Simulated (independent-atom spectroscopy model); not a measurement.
# Ion backscattering of NiGePd

Material: NiGePd, density 9.747 g/cm³ (from a DFT-relaxed cell). Calculated for a thin film: kinematic factor at the mean atomic weight, Rutherford cross section in the laboratory frame with L'Ecuyer screening, area = atoms × cross section. Energy loss, isotope splitting and nuclear resonances are left out, resolution is ideal, and atoms about as light as the ion give no peak.

Input settings:

```yaml
task: "rbs"
elements: ["Ni", "Ge", "Pd"]
counts: [1, 1, 1]
density: 9.747   # g/cm^3
ion: "H"
ion_energy: 0.3   # MeV
scattering_angle: 170   # deg
```

Conditions: 0.3 MeV ¹H ions, scattering angle 170°.

| energy (keV) | assignment | relative intensity | kinematic factor | cross section (b/sr) |
| --- | --- | --- | --- | --- |
| 280.2 | Ni | 37.5 | 0.9341 | 11.3 |
| 283.9 | Ge | 48.9 | 0.9464 | 14.7 |
| 288.9 | Pd | 100.0 | 0.9631 | 30.1 |

Q: How do the shares of the listed intensity compare with the atomic fractions?

A: Pd: 53.6 % of the intensity, 33.3 % of the atoms; Ge: 26.2 % of the intensity, 33.3 % of the atoms; Ni: 20.1 % of the intensity, 33.3 % of the atoms. The Rutherford cross section grows roughly as Z².
